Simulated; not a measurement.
NaLiZnS2:
```cif
data_LiNaS2Zn
_chemical_formula_sum 'Na1 Li1 Zn1 S2'
_space_group_name_H-M_alt 'P3m1'
_space_group_IT_number 156
_space_group_name_Hall 'P 3 -2"'
_cell_length_a 3.94364
_cell_length_b 3.94364
_cell_length_c 6.75093
_cell_angle_alpha 90.000
_cell_angle_beta 90.000
_cell_angle_gamma 120.000
loop_
_atom_site_label
_atom_site_type_symbol
_atom_site_symmetry_multiplicity
_atom_site_Wyckoff_symbol
_atom_site_fract_x
_atom_site_fract_y
_atom_site_fract_z
_atom_site_occupancy
Na1 Na 1 a 0.00000 0.00000 0.02455 1
Li1 Li 1 b 0.33333 0.66667 0.35602 1
Zn1 Zn 1 c 0.66667 0.33333 0.61298 1
S1 S 1 b 0.33333 0.66667 0.73501 1
S2 S 1 c 0.66667 0.33333 0.27143 1
```

Relaxed at zero pressure with plane-wave PAW r²SCAN.

Task: The volume is raised by 6 % and shape and atoms relax at that volume. What pressure results, and how do the axes share the change?

Result: -2.2 GPa; a 1.5 %, b 1.5 %, c 2.9 %; the energy rises by 8 meV/atom.

Task: The gap sampled on the k-mesh is 2.47 eV before. And after?

Result: 2.31 eV.

Task: Give the new structure.

Result: 
Space group P3m1 (No. 156); a = b = 4.0026 Å, c = 6.9466 Å, α = β = 90.00°, γ = 120.00°

```json
[
 {"atom": "Na", "site": "1a", "symmetry": "3m.", "x": "0.0000", "y": "0.0000", "z": "0.0284"},
 {"atom": "Li", "site": "1b", "symmetry": "3m.", "x": "0.3333", "y": "0.6667", "z": "0.3573"},
 {"atom": "Zn", "site": "1c", "symmetry": "3m.", "x": "0.6667", "y": "0.3333", "z": "0.6102"},
 {"atom": "S", "site": "1b", "symmetry": "3m.", "x": "0.3333", "y": "0.6667", "z": "0.7284"},
 {"atom": "S", "site": "1c", "symmetry": "3m.", "x": "0.6667", "y": "0.3333", "z": "0.2757"}
]
```

The phase is kept; no other phase was compared at this pressure.

The first step of the workflow began from a Materials Project structure, measured or hypothetical; the Crystallography Open Database copy checked does not list it. Whether it is the stable phase at ambient conditions was not checked. Symmetry was held in the r²SCAN relaxation; its stability against distortions is not shown here.

Potentials: the later of the program's two PAW sets.
